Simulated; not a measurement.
Consider the following.

GeSb₂Te₄:
```cif
data_GeSb2Te4
_chemical_formula_sum 'Ge1 Sb2 Te4'
_space_group_name_H-M_alt 'P 1'
_space_group_IT_number 1
_cell_length_a 14.08765
_cell_length_b 14.08765
_cell_length_c 14.08765
_cell_angle_alpha 17.401
_cell_angle_beta 17.401
_cell_angle_gamma 17.401
loop_
_space_group_symop_operation_xyz
  'x, y, z'
loop_
_atom_site_label
_atom_site_type_symbol
_atom_site_fract_x
_atom_site_fract_y
_atom_site_fract_z
_atom_site_occupancy
Ge1 Ge 0.00000 0.00000 0.00000 1
Sb1 Sb 0.42197 0.42197 0.42197 1
Sb2 Sb 0.57803 0.57803 0.57803 1
Te1 Te 0.12947 0.12947 0.12947 1
Te2 Te 0.87053 0.87053 0.87053 1
Te3 Te 0.29296 0.29296 0.29296 1
Te4 Te 0.70704 0.70704 0.70704 1
```

This is the r²SCAN+D4-relaxed structure.

### Question
All from r²SCAN+D4 in a plane-wave PAW code, unless another level is named. Give the Bader charges.

### Answer
Ge +0.44, Sb +0.60, Te -0.47 to -0.35 e.

Space group R-3m. Symmetry was held in the r²SCAN+D4 relaxation. Spin–orbit coupling is left out wherever it is not named.

Potentials: the later of the program's two PAW sets.
